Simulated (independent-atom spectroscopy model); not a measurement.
Simulated: angle-resolved photoelectron peak ratio of a uniform film on a substrate, with effective attenuation lengths from TPP-2M inelastic mean free paths (nominal band gaps) corrected for elastic scattering by the single-scattering albedo, Dirac-Hartree-Slater cross sections, magic-angle geometry in the dipole approximation. Angles are from the surface normal. Film HfO₂ (9.19 g/cm³) on Al₂O₃ (3.95 g/cm³), photon energy 9251.7 eV, peaks Hf 3p3/2 (film) and Al 1s (substrate).

Attenuation lengths: 7.51 nm for the film peak in the film, 8.03 nm for the substrate peak in the film and 12.7 nm in the substrate.

**Question.** The model is R = R∞·[1 − exp(−d/(L_f cos θ))]/exp(−d/(L_s cos θ)), with L_f and L_s the lengths of the film and substrate peaks in the film, and R∞ = 1.977 the ratio of the two bulk signals. How thick is the film?

| emission angle (°) | film/substrate ratio |
| --- | --- |
| 0 | 0.166 |
| 10 | 0.169 |
| 20 | 0.177 |
| 30 | 0.193 |
| 40 | 0.219 |
| 45 | 0.239 |
| 50 | 0.264 |
| 55 | 0.298 |

**Answer.** d = 0.61 nm. At normal emission 1 − exp(−d/L_f) = 0.0780 and exp(−d/L_s) = 0.927, which gives R ≈ 0.166.
